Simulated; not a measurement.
Be2Ru (cubic Laves (MgCu2 type), space group No. 227), a = b = c = 6.074 Å, α = β = γ = 90.00°; the cell used has 6 atoms.

Relaxed with PBEsol.

Question: Decompose the optical modes at the zone centre into irreducible representations, and say which are infrared and Raman allowed.

Answer: Point group m-3m: Γ_opt = A2u + Eu + 2T1u + T2g + T2u. Infrared: T1u. Raman: T2g.

Question: Assign frequencies (DFPT, plane-wave PAW PBEsol).

Answer: T2g 232, T1u 370, T2u 383, Eu 587, T1u 664, A2u 801 cm⁻¹.

Space group Fd-3m (cubic Laves (MgCu2 type)). The cell is a constructed one: a structure type filled with these elements; neither database checked (COD, Materials Project) lists it. Whether it is the stable phase at ambient conditions was not checked. Symmetry was held in the PBEsol relaxation; its stability against distortions is not shown here. No spin polarisation was allowed. As this level gives no gap, phonon frequencies hold no LO–TO term and depend on the k-mesh and smearing (Fermi–Dirac, 0.1 eV here).

Potentials: the earlier of the program's two PAW sets. The files were generated under PBE; for other functionals the program regenerates the frozen cores, and for LDA and PBEsol the local potential too.
